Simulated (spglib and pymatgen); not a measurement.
Space group Pm-3m (No. 221); a = 3.890 Å, b = 3.890 Å, c = 3.890 Å, α = 90.00°, β = 90.00°, γ = 90.00°

```csv
atom,site,symmetry,x,y,z
Al,1a,m-3m,0.0000,0.0000,0.0000
Pt,3c,4/mm.m,0.0000,0.5000,0.5000
```

What layers does a cut along (211) meet, and what is the surface unit cell?

Surface mesh 5.501 Å × 6.738 Å, angle 90.0°, area 37.06 Å². The stacking repeats (up to a lateral shift) every 1.588 Å. Layers (atoms within 0.1 Å grouped), per mesh:

```csv
layer,height (Å),atoms,gap to next (Å)
1,0.00,Pt2,0.79
2,0.79,Al Pt,0.79
```

The structure is the DFT-relaxed one (GGA, GGA+U or r2SCAN) of Materials Project entry mp-188. (spglib and pymatgen; tolerance 0.01 Å.)
